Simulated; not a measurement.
A run. Input:

Input:
```yaml
crystal:
  lattice:
    - [3.7119692711, 0.0, 0.0]
    - [-1.8559846355, 3.2146596868, 0.0]
    - [0.0, 0.0, 46.0]
  periodic: [true, true, false]
  atoms:
    - { symbol: P, position: [0.3333333333, 0.6666666667, 0.3944836965] }
    - { symbol: Ge, position: [0.6666666667, 0.3333333333, 0.416842147] }
    - { symbol: P, position: [0.6666666667, 0.3333333333, 0.467118158] }
    - { symbol: Zr, position: [0.0, 0.0, 0.5] }
    - { symbol: P, position: [0.3333333333, 0.6666666667, 0.532881842] }
    - { symbol: Ge, position: [0.3333333333, 0.6666666667, 0.583157853] }
    - { symbol: P, position: [0.6666666667, 0.3333333333, 0.6055163035] }
kpoints:
  mp_grid: { grid: [18, 18, 1] }
basis: { xc_grid: 2 }
hamiltonian:
  xc: pbe
  pseudopotentials: { kind: paw }
scf:
  occupations: { method: gaussian, width: 0.05 }
relax:
  f_tol: 0.002
  max_steps: 80
  cell: { stress_2d_tol: 0.01 }
output:
  eigenvalues: true
```

Output (shortened):

```
Relaxation: its limit of steps is 80 (relax.max_steps)
Pseudopotentials: kind: paw
Pseudopotential: P, paw, valence charge 5
Pseudopotential: Ge, paw, valence charge 14
Pseudopotential: Zr, paw, valence charge 12
Functional definition: PBE
Crystal: 7 atoms, lattice volume = 548.905 Å³
Basis set: ecut = 420 eV, 10761 PW (Γ), exchange–correlation on 50×50×640 points (8 copies of the dense FFT grid, shifted against one another)
Bands: 37, of which v1, the nominal top of the filled ones, is band 30 counted from 1 (29 counted from 0)
Symmetry: 12 space group operations
Space group: P-3m1 (ITA 164), of the structure as read, at distance tolerance 8.2e-5 Å
k-points: 37 of 324
Initial wavefunctions: pseudopotential atomic-orbital guess
Eigensolver: davidson
Functional: x = pbe(κ = 0.804, μ = 0.2195149727645171), c = pbe(β = 0.06672455060314922)
all-band conjugate gradients solve this SCF's bands
SCF 1 converged in 9 iterations: F = -15798.631791 eV  dr2 = 1.15e-10
relax step   1: F+E_penalty+E_count = -15798.63179135 eV  Δ(F+E_penalty+E_count) = +0.000e0 eV  max|allowed force component| = 1.065e-3 eV/Å  Δτ_max = 0.0000 Å  P = +0.023 N/m  Ω = 548.905 Å³  fix = [c, alpha, beta]  reactions: c +0.000 N/m  (9 SCF iters, dr2 …
density extrapolation: transplant  |δρ|_rms = 1.740e-2 e/Å³  SAD shift = 1.338e-3 e/Å³
Crystal: 7 atoms, lattice volume = 548.996 Å³
Initial density: handed on by an earlier stage of this run
Initial wavefunctions: those handed on with the density
SCF 2 converged in 6 iterations: F = -15798.631788 eV  dr2 = 5.18e-11
relax step   2: F+E_penalty+E_count = -15798.63178828 eV  Δ(F+E_penalty+E_count) = +3.069e-6 eV  max|allowed force component| = 3.764e-3 eV/Å  Δτ_max = 0.0005 Å  P = -0.006 N/m  Ω = 548.996 Å³  energy of the carried Pulay correction = -3.699e-6 eV  fix = [c, …
density extrapolation: transplant  |δρ|_rms = 1.739e-2 e/Å³  SAD shift = 7.114e-4 e/Å³
Crystal: 7 atoms, lattice volume = 549.009 Å³
SCF 3 converged in 5 iterations: F = -15798.631789 eV  dr2 = 4.21e-10
relax step   3: F+E_penalty+E_count = -15798.63178906 eV  Δ(F+E_penalty+E_count) = -7.755e-7 eV  max|allowed force component| = 3.517e-4 eV/Å  Δτ_max = 0.0004 Å  P = -0.001 N/m  Ω = 549.009 Å³  energy of the carried Pulay correction = -4.218e-6 eV  fix = [c, …
Crystal: 7 atoms, lattice volume = 549.009 Å³
Initial wavefunctions: pseudopotential atomic-orbital guess (no wavefunctions were taken with the density)
SCF 4 converged in 8 iterations: F = -15798.631794 eV  dr2 = 2.61e-14
relax step   4: F+E_penalty+E_count = -15798.63179366 eV  Δ(F+E_penalty+E_count) = -4.606e-6 eV  max|allowed force component| = 3.592e-4 eV/Å  Δτ_max = 0.0000 Å  P = -0.001 N/m  Ω = 549.009 Å³  fix = [c, alpha, beta]  reactions: c  0.000 N/m  stress off …
SCF converged after 8 iterations
Free energy (F): -15798.631794 eV
Harris-Foulkes:  -15798.631794 eV  (|F-HF|=2.33e-10)
Internal energy: -15798.629600 eV  (E = F + TS)
E sigma→0 (E₀):  -15798.630697 eV
Entropy (-TS):   -0.002194 eV (-0.313 meV/atom)
Fermi energy:    -5.013458 eV
--- Per-component energies (eV) ---
  E_band       = -1230.791701
  E_kinetic    = 832.591384
  E_local      = -214078.943330  (includes V_loc(G=0)·N_el)
  E_nonlocal   = 1053.416882
  E_hartree    = 106130.556104
  E_xc         = -556.804610
  E_vxc        = -560.534222  (∫ρ·V_xc dr)
  E_paw        = -9272.467738  (= ΣΔE_a)
  E_vpaw       = -738.435272  (= ΣTr[D̂ρ^β])
  E_aug_tail   = 0.000647  (compensation charges beyond the density's cutoff)
  E_ewald      = 100093.021061
  E_smearing   = -0.002194  (= −TS)
  E_closure    = 0.000000  (closes the sum)
  Σ components = -15798.631794   (vs F -15798.631794, Δ=0.00e0)
--- Forces (eV/Å), atoms counted from 1 ---
  atom   1  P      0.00000000     0.00000000     0.00027224
  atom   2  Ge     0.00000000     0.00000000    -0.00000718
  atom   3  P      0.00000000     0.00000000    -0.00035918
  atom   4  Zr     0.00000000     0.00000000     0.00000000
  atom   5  P      0.00000000     0.00000000     0.00035918
  atom   6  Ge     0.00000000     0.00000000     0.00000718
  atom   7  P      0.00000000     0.00000000    -0.00027224
  max |Σ_I F_I| component: 5.67e-17 eV/Å
--- 2D stress c σ (N/m, compression-positive) ---
       -0.000959       0.000000       0.000000
        0.000000      -0.000959       0.000000
        0.000000       0.000000       0.000000
  P = ½ c Tr σ = -0.0010 N/m
  The stress holds the Pulay correction. Without it, at fixed plane waves: P = -0.0308 N/m
  The stress includes an estimate of the error left by incomplete SCF convergence (largest component 0.0000 N/m; it does not cover the PAW one-centre terms).
--- Band table (eV; the first three rows and the last of 37) ---
  k-point 0: bands = ["-53.9011", "-31.9308", "-31.9073", "-31.9073", "-30.0759", "-30.0758", "-30.0646", "-30.0646", "-30.0646", "-30.0646", "-30.0382", "-30.0382", "-30.0382", "-30.0382", "-18.3153", "-18.2835", "-16.0494", "-15.0996", "-11.6009", …
  k-point 1: bands = ["-53.9007", "-31.9294", "-31.9143", "-31.9089", "-30.0757", "-30.0756", "-30.0648", "-30.0648", "-30.0644", "-30.0644", "-30.0383", "-30.0383", "-30.0380", "-30.0380", "-18.2778", "-18.2464", "-16.0147", "-15.0911", "-11.5805", …
  k-point 2: bands = ["-53.8992", "-31.9346", "-31.9254", "-31.9134", "-30.0751", "-30.0751", "-30.0653", "-30.0653", "-30.0636", "-30.0636", "-30.0386", "-30.0386", "-30.0376", "-30.0376", "-18.1658", "-18.1357", "-15.9136", "-15.0666", "-11.5289", …
  k-point 36: bands = ["-53.8828", "-32.0651", "-32.0651", "-31.8792", "-30.0703", "-30.0703", "-30.0662", "-30.0662", "-30.0608", "-30.0608", "-30.0366", "-30.0366", "-30.0362", "-30.0362", "-15.4633", "-15.4633", "-15.2178", "-15.2178", "-13.2532", …
  band table: 37 of 37 bands, residual norms ≤ 1.0e-3 eV
--- Relaxed structure (3 steps of the walk, 3 accepted, 1 SCFs on fresh bases) ---
  F+E_penalty+E_count = -15798.63179366 eV   max|allowed force component| = 3.592e-4 eV/Å   (the final SCF, on the basis selected at the relaxed cell)
to start a new deck from the relaxed geometry:
  cell:  # Å, volume = 549.0091 Å³
    - [3.7123211270064873, -2.8870209348873308e-11, 1.4147765014474691e-83]
    - [-1.8561605634782414, 3.214964403007731, -2.829392360083861e-83]
    - [1.7532397041321497e-82, -3.036470374491393e-82, 46.0]
  atoms:
    - { symbol: P, position: [0.3333333333333333, 0.6666666666666667, 0.39447933026373855] }
    - { symbol: Ge, position: [0.6666666666666667, 0.33333333333333337, 0.41683672466926314] }
    - { symbol: P, position: [0.6666666666666667, 0.33333333333333337, 0.4671170560172641] }
    - { symbol: Zr, position: [0.0, 0.0, 0.5000000000000001] }
    - { symbol: P, position: [0.3333333333333333, 0.6666666666666667, 0.5328829439827362] }
    - { symbol: Ge, position: [0.3333333333333333, 0.6666666666666667, 0.5831632753307372] }
    - { symbol: P, position: [0.6666666666666667, 0.33333333333333337, 0.6055206697362616] }
```

Cost: about 3 core-minutes (a rough figure) on shared cores.

The layer was typed in or built on a layer type; whether it exists free-standing was not checked. The PBE relaxation kept the symmetry of its start; its stability against distortions is not shown here. No spin polarisation was allowed. Scalar-relativistic: spin–orbit coupling is off unless named, which matters more the heavier the elements.

Potentials: the later of the program's two PAW sets.

The program is a plane-wave DFT code.
